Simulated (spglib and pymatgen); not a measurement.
```yaml
crystal:
  lattice:
    - [3.08463, 0.00000, 0.00000]
    - [0.00000, 3.08463, 0.00000]
    - [0.00000, 0.00000, 3.08463]
  atoms:
    - { symbol: Ti, position: [0.50000, 0.50000, 0.50000] }
    - { symbol: Os, position: [0.00000, 0.00000, 0.00000] }
```

Question: Compute the reciprocal basis b1, b2, b3 (a_i·b_j = 2π δ_ij).

Answer: rows in 1/Å:
```
2.0369  0.0000  0.0000
0.0000  2.0369  0.0000
0.0000  0.0000  2.0369
```

Zone volume 8.451 Å⁻³.

Question: How many irreducible k-points remain of a Γ-centred 8×8×8 mesh, with time reversal?

Answer: 35 of 512.

Question: Give a standard band path and its points in this reciprocal basis.

Answer: This is not unique; one that fits is the path of Hinuma et al. (seekpath, lattice type cP2): Γ–X, X–M, M–Γ, Γ–R, R–X, R–M.

```json
[
 {"point": "Γ", "k1": "0.0000", "k2": "0.0000", "k3": "0.0000"},
 {"point": "X", "k1": "0.0000", "k2": "0.5000", "k3": "0.0000"},
 {"point": "M", "k1": "0.5000", "k2": "0.5000", "k3": "0.0000"},
 {"point": "R", "k1": "0.5000", "k2": "0.5000", "k3": "0.5000"}
]
```

The structure is the DFT-relaxed one (GGA, GGA+U or r2SCAN) of Materials Project entry mp-291. Analysis: spglib and pymatgen, 0.01 Å.
